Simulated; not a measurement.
## A Si vacancy next to Bi started on a Si site in diamond Si, 63 atoms, charge 0

A calculation with the program (PAW, plane waves); the settings stand in the input.

The input as it was run:

```yaml
crystal:
  lattice:
    - [10.865579, 0.000000, 0.000000]
    - [0.000000, 10.865579, 0.000000]
    - [0.000000, 0.000000, 10.865579]
  atoms:
    - { symbol: Si, position: [0.001060, 0.000807, 0.001078] }
    - { symbol: Si, position: [0.000766, 0.999355, 0.502389] }
    - { symbol: Si, position: [0.000656, 0.501465, 0.000134] }
    - { symbol: Si, position: [0.001607, 0.500587, 0.500545] }
    - { symbol: Si, position: [0.502938, 0.999417, 0.000291] }
    - { symbol: Si, position: [0.500987, 0.000576, 0.501234] }
    - { symbol: Si, position: [0.500617, 0.500913, 0.001235] }
    - { symbol: Si, position: [0.126654, 0.125436, 0.126168] }
    - { symbol: Si, position: [0.126853, 0.126865, 0.624793] }
    - { symbol: Si, position: [0.126883, 0.624749, 0.127003] }
    - { symbol: Si, position: [0.126027, 0.625638, 0.626680] }
    - { symbol: Si, position: [0.624638, 0.126811, 0.126914] }
    - { symbol: Si, position: [0.626705, 0.125704, 0.625980] }
    - { symbol: Si, position: [0.627068, 0.625326, 0.125966] }
    - { symbol: Si, position: [0.252339, 0.251233, 0.001878] }
    - { symbol: Si, position: [0.253457, 0.252892, 0.502270] }
    - { symbol: Si, position: [0.250446, 0.751004, 0.001822] }
    - { symbol: Si, position: [0.252030, 0.750258, 0.502024] }
    - { symbol: Si, position: [0.751398, 0.250396, 0.001117] }
    - { symbol: Si, position: [0.751254, 0.250731, 0.500377] }
    - { symbol: Si, position: [0.750533, 0.750116, 0.999616] }
    - { symbol: Si, position: [0.749666, 0.747641, 0.500894], spin: 0.143 }
    - { symbol: Si, position: [0.377161, 0.376173, 0.127622] }
    - { symbol: Si, position: [0.378187, 0.378930, 0.625899], spin: 0.143 }
    - { symbol: Si, position: [0.376209, 0.875739, 0.126228] }
    - { symbol: Si, position: [0.376307, 0.875713, 0.626879] }
    - { symbol: Si, position: [0.877147, 0.375193, 0.125478] }
    - { symbol: Si, position: [0.875802, 0.375844, 0.625297] }
    - { symbol: Si, position: [0.875354, 0.875064, 0.125363] }
    - { symbol: Si, position: [0.874229, 0.873395, 0.624991] }
    - { symbol: Si, position: [0.252650, 0.001271, 0.252254] }
    - { symbol: Si, position: [0.250502, 0.001329, 0.751338] }
    - { symbol: Si, position: [0.253005, 0.501330, 0.252855] }
    - { symbol: Si, position: [0.251492, 0.500568, 0.751488] }
    - { symbol: Si, position: [0.751387, 0.000992, 0.250601] }
    - { symbol: Si, position: [0.750375, 0.998939, 0.750277] }
    - { symbol: Si, position: [0.751839, 0.499834, 0.251000] }
    - { symbol: Si, position: [0.749900, 0.500427, 0.749063], spin: 0.143 }
    - { symbol: Si, position: [0.377324, 0.127357, 0.376987] }
    - { symbol: Si, position: [0.376233, 0.125397, 0.876515] }
    - { symbol: Si, position: [0.377885, 0.625415, 0.378317], spin: 0.143 }
    - { symbol: Si, position: [0.375720, 0.626449, 0.876360] }
    - { symbol: Si, position: [0.877102, 0.125027, 0.375826] }
    - { symbol: Si, position: [0.875066, 0.124980, 0.875046] }
    - { symbol: Si, position: [0.876290, 0.625718, 0.375639] }
    - { symbol: Si, position: [0.874613, 0.624940, 0.874327] }
    - { symbol: Si, position: [0.002253, 0.250946, 0.251636] }
    - { symbol: Si, position: [0.001356, 0.250346, 0.751343] }
    - { symbol: Si, position: [0.001714, 0.750986, 0.250507] }
    - { symbol: Si, position: [0.000026, 0.750247, 0.750573] }
    - { symbol: Si, position: [0.502842, 0.253243, 0.253659] }
    - { symbol: Si, position: [0.501432, 0.251225, 0.750330] }
    - { symbol: Si, position: [0.502326, 0.749720, 0.252024] }
    - { symbol: Si, position: [0.500976, 0.747491, 0.748685], spin: 0.143 }
    - { symbol: Si, position: [0.127654, 0.376019, 0.376670] }
    - { symbol: Si, position: [0.125996, 0.375229, 0.876674] }
    - { symbol: Si, position: [0.126387, 0.875817, 0.375856] }
    - { symbol: Si, position: [0.125447, 0.875331, 0.875594] }
    - { symbol: Si, position: [0.626265, 0.379076, 0.378782], spin: 0.143 }
    - { symbol: Si, position: [0.625470, 0.376374, 0.875407] }
    - { symbol: Si, position: [0.626331, 0.875260, 0.376743] }
    - { symbol: Si, position: [0.624847, 0.873071, 0.873613] }
    - { symbol: Bi, position: [0.564871, 0.563949, 0.564439], spin: 0.143 }
  symmetry: { detect: false }
kpoints:
  mp_grid: { grid: [1, 1, 1], shift: [0.25, 0.25, 0.25] }
hamiltonian:
  xc: pbesol
magnetization:
  spin_polarized: true
scf:
  occupations: { method: fermi_dirac, width: 0.01 }
neb:
  images: 5
  f_tol: 0.06
  max_iterations: 90
  relax_end_points: true
  final_atoms:
    - { symbol: Si, position: [0.001060, 0.000807, 0.001078] }
    - { symbol: Si, position: [0.000766, 0.999355, 0.502389] }
    - { symbol: Si, position: [0.000656, 0.501465, 0.000134] }
    - { symbol: Si, position: [0.001607, 0.500587, 0.500545] }
    - { symbol: Si, position: [0.502938, 0.999417, 0.000291] }
    - { symbol: Si, position: [0.500987, 0.000576, 0.501234] }
    - { symbol: Si, position: [0.500617, 0.500913, 0.001235] }
    - { symbol: Si, position: [0.126654, 0.125436, 0.126168] }
    - { symbol: Si, position: [0.126853, 0.126865, 0.624793] }
    - { symbol: Si, position: [0.126883, 0.624749, 0.127003] }
    - { symbol: Si, position: [0.126027, 0.625638, 0.626680] }
    - { symbol: Si, position: [0.624638, 0.126811, 0.126914] }
    - { symbol: Si, position: [0.626705, 0.125704, 0.625980] }
    - { symbol: Si, position: [0.627068, 0.625326, 0.125966] }
    - { symbol: Si, position: [0.252339, 0.251233, 0.001878] }
    - { symbol: Si, position: [0.253457, 0.252892, 0.502270] }
    - { symbol: Si, position: [0.250446, 0.751004, 0.001822] }
    - { symbol: Si, position: [0.252030, 0.750258, 0.502024] }
    - { symbol: Si, position: [0.751398, 0.250396, 0.001117] }
    - { symbol: Si, position: [0.751254, 0.250731, 0.500377] }
    - { symbol: Si, position: [0.750533, 0.750116, 0.999616] }
    - { symbol: Si, position: [0.749666, 0.747641, 0.500894], spin: 0.143 }
    - { symbol: Si, position: [0.377161, 0.376173, 0.127622] }
    - { symbol: Si, position: [0.378187, 0.378930, 0.625899], spin: 0.143 }
    - { symbol: Si, position: [0.376209, 0.875739, 0.126228] }
    - { symbol: Si, position: [0.376307, 0.875713, 0.626879] }
    - { symbol: Si, position: [0.877147, 0.375193, 0.125478] }
    - { symbol: Si, position: [0.875802, 0.375844, 0.625297] }
    - { symbol: Si, position: [0.875354, 0.875064, 0.125363] }
    - { symbol: Si, position: [0.874229, 0.873395, 0.624991] }
    - { symbol: Si, position: [0.252650, 0.001271, 0.252254] }
    - { symbol: Si, position: [0.250502, 0.001329, 0.751338] }
    - { symbol: Si, position: [0.253005, 0.501330, 0.252855] }
    - { symbol: Si, position: [0.251492, 0.500568, 0.751488] }
    - { symbol: Si, position: [0.751387, 0.000992, 0.250601] }
    - { symbol: Si, position: [0.750375, 0.998939, 0.750277] }
    - { symbol: Si, position: [0.751839, 0.499834, 0.251000] }
    - { symbol: Si, position: [0.749900, 0.500427, 0.749063], spin: 0.143 }
    - { symbol: Si, position: [0.377324, 0.127357, 0.376987] }
    - { symbol: Si, position: [0.376233, 0.125397, 0.876515] }
    - { symbol: Si, position: [0.377885, 0.625415, 0.378317], spin: 0.143 }
    - { symbol: Si, position: [0.375720, 0.626449, 0.876360] }
    - { symbol: Si, position: [0.877102, 0.125027, 0.375826] }
    - { symbol: Si, position: [0.875066, 0.124980, 0.875046] }
    - { symbol: Si, position: [0.876290, 0.625718, 0.375639] }
    - { symbol: Si, position: [0.874613, 0.624940, 0.874327] }
    - { symbol: Si, position: [0.002253, 0.250946, 0.251636] }
    - { symbol: Si, position: [0.001356, 0.250346, 0.751343] }
    - { symbol: Si, position: [0.001714, 0.750986, 0.250507] }
    - { symbol: Si, position: [0.000026, 0.750247, 0.750573] }
    - { symbol: Si, position: [0.502842, 0.253243, 0.253659] }
    - { symbol: Si, position: [0.501432, 0.251225, 0.750330] }
    - { symbol: Si, position: [0.502326, 0.749720, 0.252024] }
    - { symbol: Si, position: [0.500976, 0.747491, 0.748685], spin: 0.143 }
    - { symbol: Si, position: [0.127654, 0.376019, 0.376670] }
    - { symbol: Si, position: [0.125996, 0.375229, 0.876674] }
    - { symbol: Si, position: [0.126387, 0.875817, 0.375856] }
    - { symbol: Si, position: [0.125447, 0.875331, 0.875594] }
    - { symbol: Si, position: [0.626265, 0.379076, 0.378782], spin: 0.143 }
    - { symbol: Si, position: [0.625470, 0.376374, 0.875407] }
    - { symbol: Si, position: [0.626331, 0.875260, 0.376743] }
    - { symbol: Si, position: [0.624847, 0.873071, 0.873613] }
    - { symbol: Bi, position: [0.500000, 0.500000, 0.500000], spin: 0.143 }
```

Launch command:

```sh
dft run in.yaml --threads 4 --pin off --max-ram 42750MiB --runs-dir r --events-out ev --progress --plain --backend cuda --devices 0, --max-vram 37GiB
```

The end of the output:

```
  atom  34  Si     0.00028688    -0.00027058    -0.00000887
  atom  35  Si    -0.00110553     0.00023692     0.00033780
  atom  36  Si     0.00032799    -0.00008752     0.00012804
  atom  37  Si     0.00011182     0.00011813     0.00050517
  atom  38  Si    -0.00082334    -0.00066286     0.00103738
  atom  39  Si    -0.00015941     0.00012700     0.00014400
  atom  40  Si     0.00028957     0.00013962    -0.00021529
  atom  41  Si     0.00068870     0.00027798    -0.00095457
  atom  42  Si     0.00055263    -0.00029938    -0.00058096
  atom  43  Si     0.00027077    -0.00003853    -0.00050265
  atom  44  Si     0.00012595     0.00022688    -0.00000388
  atom  45  Si     0.00069018     0.00067298    -0.00039127
  atom  46  Si     0.00037640     0.00024825    -0.00002254
  atom  47  Si     0.00005665     0.00008573     0.00025624
  atom  48  Si     0.00000688    -0.00015983     0.00009910
  atom  49  Si    -0.00019194    -0.00047024    -0.00003297
  atom  50  Si     0.00022735    -0.00023625    -0.00016282
  atom  51  Si    -0.00061465    -0.00025647    -0.00030477
  atom  52  Si    -0.00040857    -0.00028504     0.00035246
  atom  53  Si    -0.00003149    -0.00004963     0.00042655
  atom  54  Si     0.00042265     0.00029789     0.00079971
  atom  55  Si     0.00015725     0.00019198     0.00024346
  atom  56  Si     0.00012464     0.00002488    -0.00003649
  atom  57  Si     0.00003155     0.00002981    -0.00062813
  atom  58  Si     0.00008920     0.00014333    -0.00012685
  atom  59  Si    -0.00021812     0.00000691    -0.00037417
  atom  60  Si     0.00097128     0.00001968     0.00017214
  atom  61  Si     0.00129650     0.00078372    -0.00033447
  atom  62  Si     0.00001768     0.00006909     0.00014433
  atom  63  Bi    -0.00321352     0.00062837     0.00036267
  max |Σ_I F_I| component: 2.07e-5 eV/Å
End of that report.
Error: Image 6 of the NEB, an end point, was to be relaxed (`neb.relax_end_points`), and it is not shown to lie in another minimum than the other end point. Relax both end points, each by itself: where they come to one geometry there is no path between them; else run the band between what they come to
```

The PBEsol path search behind this (63 atoms in its input) lasted 51 s of wall time on one NVIDIA H100 GPU, with 4 threads of AMD EPYC 7R13. The host was shared with other jobs. The program was a development build.
